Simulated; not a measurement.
A starting guess for HfTc:

```xyz
2
Lattice="3.2700 0.0000 0.0000 0.0000 3.2700 0.0000 0.0000 0.0000 3.2700" Properties=species:S:1:pos:R:3 pbc="T T T"
Hf     0.0000     0.0000     0.0000
Tc     1.6350     1.6350     1.6350
```

**Question.** What pressure does PBEsol in a plane-wave PAW code find here?

**Answer.** -7.3 GPa.

**Question.** Cell and atoms are relaxed under the start's symmetry. What changes?

**Answer.** The volume shrinks by 3.9 % and the energy changes by -16 meV/atom; space group Pm-3m. Structure at the end of this first relaxation, on a coarse k-mesh:
```xyz
2
Lattice="3.2274 0.0000 0.0000 0.0000 3.2274 0.0000 0.0000 0.0000 3.2274" Properties=species:S:1:pos:R:3 pbc="T T T"
Hf     0.0000     0.0000     0.0000
Tc     1.6137     1.6137     1.6137
```

The workflow started from an entry of the Crystallography Open Database (COD). Whether it is the stable phase at ambient conditions was not checked. Symmetry was held in the PBEsol relaxation; its stability against distortions is not shown here. No spin polarisation was allowed. Scalar-relativistic: spin–orbit coupling is off unless named, which matters more the heavier the elements.

Potentials: the later of the program's two PAW sets (Tc and Pm come from another file).
